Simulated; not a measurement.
TiTe2 in space group R3m (No. 160; Ti on 3a, Te on 3a, Te on 3a), the unnamed program at the PBE+D3(BJ) level (PAW), all energies at zero smearing, with the estimated change up to a 700 eV cutoff added, with one set of potentials and settings (totals compare only within such a set). Cell of 3 atoms (1 Ti, 2 Te): -16462.842 eV.

| element | reference phase | E (eV/atom) |
|---|---|---|
| Ti | P6/mmm, 3 atoms in the cell | -2500.3009 |
| Te | P3_221, 3 atoms in the cell | -6980.3969 |

Formation energy per atom, worked out: (-16462.842 − 1×(-2500.3009) − 2×(-6980.3969))/3 = -0.582 eV/atom (-56 kJ per mol of atoms), at 0 K, without zero-point energy or fitted corrections.

A made-up cell: these elements were put on the sites of a structure type; neither database checked (COD, Materials Project) lists it. COD files the formula under space group No. 164. Whether it is the stable phase at ambient conditions was not checked. Symmetry was held in the PBE+D3(BJ) relaxation; whether a distortion lowers the energy is not shown. No spin polarisation was allowed. The references are the lowest solids computed at this level, not always the standard phases. Scalar-relativistic: spin–orbit coupling is off unless named, which matters more the heavier the elements.

Potentials: the later of the program's two PAW sets.
